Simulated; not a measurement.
ScBRh3:
```
ScBRh3
1.0
    4.11745     0.00000     0.00000
    0.00000     4.11745     0.00000
    0.00000     0.00000     4.11745
Sc Rh B
1 3 1
Direct
  0.00000   0.00000   0.00000
  0.00000   0.50000   0.50000
  0.50000   0.00000   0.50000
  0.50000   0.50000   0.00000
  0.50000   0.50000   0.50000
```

Relaxed with PBE. Special points in fractions of this cell's reciprocal vectors: Γ (0.000, 0.000, 0.000); X (0.000, 0.500, 0.000); M (0.500, 0.500, 0.000); R (0.500, 0.500, 0.500).

Problem. List the band energies nearest the Fermi level at these points for the unnamed program at the PBE level (PAW).

Solution. In eV from the Fermi level; about four levels below and three above (degenerate sets whole), none deeper than 8.9 eV; points with the same levels are listed once.

| k | below | above |
|---|---|---|
| Γ | -1.31 -1.31 -0.75 -0.75 -0.75 | 0.32 0.32 0.32 0.32 |
| X | -1.36 -1.23 -1.23 -0.72 | 0.32 1.62 1.62 |
| M | -1.40 -1.18 -0.81 -0.49 | 1.54 1.54 2.17 2.17 |
| R | -2.48 -2.48 -2.48 -1.22 -1.22 | 0.15 0.15 0.15 |

Space group Pm-3m (cubic perovskite). The workflow started from an entry of the Crystallography Open Database (COD). Its standing as an ambient phase is unchecked. The cell was relaxed with PBE under the symmetry of its start; whether a distortion lowers the energy is not shown. The run is not spin-polarised. Scalar-relativistic: spin–orbit coupling is off unless named, which matters more the heavier the elements.

Potentials: the later of the program's two PAW sets.
